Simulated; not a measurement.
The relaxed structure here is a generated cell of Ru: the first start was made by placing the elements on the sites of a structure type, and the end was not matched to a known phase here, so it may be hypothetical. Known forms of Ru include space group No. 194.

One stationary structure of Ru. Space group R-3m (No. 166). Calculation: PBE (plane waves to 420 eV, PAW, scalar-relativistic).

Space group R-3m, hexagonal axes (No. 166); a = 2.704 Å, b = 2.704 Å, c = 13.831 Å, α = 90.00°, β = 90.00°, γ = 120.00°

```csv
atom,site,symmetry,x,y,z
Ru,6c,3m,0.0000,0.0000,0.0917
```
(The calculation used a cell of 2 atoms; values per cell refer to that cell.)

* **Volume per atom**: 14.60 Å³
* **Density**: 11.50 g/cm³
* **Band gap**: zero (metallic)
* **Density of states at the Fermi level**: about 1.5 states/eV/atom (0.05 eV Fermi–Dirac broadening, 20×20×20 k-mesh)
* **Shortest distances**: Ru–Ru 2.54 Å
* **k-mesh**: 20×20×20

No spin polarisation in the result.

The run could not lower the symmetry of its start; a shaken copy of this end point relaxes with PBE to P6₃/mmc (No. 194), 0.46 eV/atom lower.
